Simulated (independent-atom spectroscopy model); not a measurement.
# X-ray reflectivity of Al / TaN / InP / TiSi₂ / SiC

Model calculation of the specular X-ray reflectivity by Parratt recursion with Névot-Croce roughness and Henke factors; no beam divergence or background; θ is the grazing angle of incidence, not 2θ. Photon energy 10000 eV; layers from the top.

```tsv
layer	density (g/cm³)	thickness (nm)	roughness of its top (nm)
Al	2.64	1.72	0.57
TaN	13.74	4.04	0.18
InP	4.2	10.7	0.96
TiSi₂	3.73	35.3	0.2
SiC	3.21	substrate	0.96
```

(θ (°), log₁₀ R): (0.070, -0.02), (0.090, -0.03), (0.110, -0.03), (0.130, -0.04), (0.150, -0.05), (0.170, -0.06), (0.190, -0.08), (0.210, -0.10), (0.230, -0.18), (0.250, -0.24), (0.270, -0.32), (0.290, -0.37), (0.310, -0.46), (0.330, -0.52), (0.350, -0.60), (0.370, -0.68), (0.390, -0.74), (0.410, -0.83), (0.430, -0.91), (0.450, -0.98), (0.470, -1.08), (0.490, -1.18), (0.510, -1.26), (0.530, -1.37), (0.550, -1.49), (0.570, -1.58), (0.590, -1.68), (0.610, -1.81), (0.630, -1.91), (0.650, -2.01), (0.670, -2.14), (0.690, -2.27), (0.710, -2.37), (0.730, -2.51), (0.750, -2.67), (0.770, -2.78), (0.790, -2.90), (0.810, -3.06), (0.830, -3.17), (0.850, -3.24), (0.870, -3.35), (0.890, -3.44), (0.910, -3.46), (0.930, -3.51), (0.950, -3.58), (0.970, -3.59), (0.990, -3.59), (1.010, -3.63), (1.030, -3.63), (1.050, -3.61)

The reflectivity stays below one half from 0.27° on. Away from its ends the grid shows 1 minimum deeper than 0.02 in log₁₀ R, and log₁₀ R is -3.6 at 1.05°. Above the critical angle this step would barely resolve the fastest fringes.
